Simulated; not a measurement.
GaAs (CsCl type, Pm-3m), plane-wave PAW PBEsol, all energies at zero smearing, with the estimated change up to a 700 eV cutoff added, with one set of potentials and settings (totals compare only within such a set). Cell of 2 atoms (1 Ga, 1 As): -8555.913 eV.

```csv
element,reference phase,E (eV/atom)
Ga,"Cmce, 4 atoms in the cell",-3743.2073
As,"R-3m, 2 atoms in the cell",-4813.0298
```

Formation energy per atom, worked out: (-8555.913 − 1×(-3743.2073) − 1×(-4813.0298))/2 = 0.162 eV/atom (16 kJ per mol of atoms), at 0 K, without zero-point energy or fitted corrections.

The cell is a constructed one: a structure type filled with these elements; neither database checked (COD, Materials Project) lists it. It is not the phase usual at ambient conditions (space group No. 216). The PBEsol relaxation kept the symmetry of its start. At this level the phase is mechanically unstable. The references are the lowest solids computed at this level, not always the standard phases.

Potentials: the earlier of the program's two PAW sets. The files were generated under PBE; for other functionals the program regenerates the frozen cores, and for LDA and PBEsol the local potential too.
